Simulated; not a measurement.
Computed with an electronic-structure code, DFT PBE, scalar-relativistic, plane waves, PAW. All cells share a 420 eV cutoff and Γ-centred k meshes spaced at most about 0.3 Å⁻¹ (about 0.25 or finer for metals, 2π included). No spin polarisation.

Temperature and zero-point effects are left out.

Two relaxed structures of Be₂TeI:

A.

Space group P-6m2 (No. 187). a = 3.842 Å, b = 3.842 Å, c = 6.537 Å, α = 90.00°, β = 90.00°, γ = 120.00°
```tsv
atom	site	symmetry	x	y	z
Be	2i	3m.	0.6667	0.3333	0.2112
Te	1a	-6m2	0.0000	0.0000	0.0000
I	1d	-6m2	0.3333	0.6667	0.5000
```

B.

Space group P3m1 (No. 156). a = 3.975 Å, b = 3.975 Å, c = 7.623 Å, α = 90.00°, β = 90.00°, γ = 120.00°
| atom | site | symmetry | x | y | z |
| --- | --- | --- | --- | --- | --- |
| Be | 1b | 3m. | 0.3333 | 0.6667 | 0.9635 |
| Be | 1b | 3m. | 0.3333 | 0.6667 | 0.2427 |
| Te | 1a | 3m. | 0.0000 | 0.0000 | 0.9013 |
| I | 1c | 3m. | 0.6667 | 0.3333 | 0.3926 |

Question: Which form is favoured at zero pressure, and by what margin per atom?

Answer: B is lower, by 275 meV/atom. A has space group P-6m2 (No. 187), 20.9 Å³/atom and no gap on its mesh; B has space group P3m1 (No. 156), 26.1 Å³/atom and no gap. Counting I or Te atoms around Be (for each partner element, those within 1.25 times its shortest distance or 1.15 times the sum of covalent radii, where it is the nearest in units of that sum or under 1.3), A has Be 6 and B has Be 3. Origin: A, invented; B, invented, then shaken at random and relaxed again. Shaken at random and relaxed again, A falls into B, 275 meV/atom lower, so it is a saddle point or a shallow minimum.

Weakly bound directions are ill-defined at this level, which has no dispersion term (P3m1), and this can change margins and order among such cells. These runs have no spin–orbit coupling, which can matter for I and Te. In P-6m2, P3m1 an odd number of electrons in the primitive cell allows no gap without spin; a larger cell or a magnetic state could open one. Cells without such a test can be saddle points.
